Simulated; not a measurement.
NbP (NbAs type, space group I4_1md)

```yaml
crystal:
  lattice:
    - [-1.67001, 1.67001, 5.72401]
    - [1.67001, -1.67001, 5.72401]
    - [1.67001, 1.67001, -5.72401]
  atoms:
    - { symbol: Nb, position: [0.99944, 0.99944, 0.00000] }
    - { symbol: Nb, position: [0.74944, 0.24944, 0.50000] }
    - { symbol: P, position: [0.41656, 0.41656, 0.00000] }
    - { symbol: P, position: [0.16656, 0.66656, 0.50000] }
```

Scan: atom 4 (P, nearest neighbour Nb at 2.540 Å; its periodic images, 3.3 Å or more away, move with it) is displaced along Cartesian [111], direction (0.577, 0.577, 0.577) in Cartesian axes, by s. The other atoms stay.

Method: r2SCAN (plane waves to 500 eV, PAW, scalar-relativistic). k mesh 16×16×16 (Γ-centred), Fermi-Dirac smearing 0.05 eV. The energy includes the smearing's −TS. Left out: 3 of 11 points, with atoms too close for the PAW data. With partly filled bands, energies and forces of such displacements shift with the k mesh and the smearing. At this level the bands of NbP touch or barely overlap. NbP is run without spin polarisation. NbP was placed on the NbAs prototype; in this space group it isn't among the measured cells at hand, so whether it has been observed is unchecked. NbP was relaxed with its symmetry unable to fall. The zero of ΔE is the undisplaced structure. The last digit holds for this mesh only.

```json
[
 {"s (Å)": "-0.608", "ΔE (meV/cell)": "2372.7"},
 {"s (Å)": "-0.456", "ΔE (meV/cell)": "1285.7"},
 {"s (Å)": "-0.304", "ΔE (meV/cell)": "552.4"},
 {"s (Å)": "-0.152", "ΔE (meV/cell)": "withheld"},
 {"s (Å)": "0.000", "ΔE (meV/cell)": "0.0"},
 {"s (Å)": "0.152", "ΔE (meV/cell)": "144.6"},
 {"s (Å)": "0.304", "ΔE (meV/cell)": "632.1"},
 {"s (Å)": "0.456", "ΔE (meV/cell)": "1598.5"}
]
```

Problem. Fit a polynomial form (powers 2, 3, 4) to the given rows and predict ΔE at s = -0.152.

Solution. Least squares on the 7 given rows: ΔE = (6195)·s² + (1672)·s³ + (3383)·s⁴, in meV/cell with s in Å; root-mean-square residual 8.01 meV/cell. At -0.152 the fit gives 139.1 meV/cell; the calculation gives 135.2 meV/cell, so the interpolation is off by 3.9 (+2.9 %). The quadratic term alone would give 143.1 meV/cell.

(A displaced cell: forces are minus the slopes of the energy, force constants its curvatures, and phonons follow from these.)
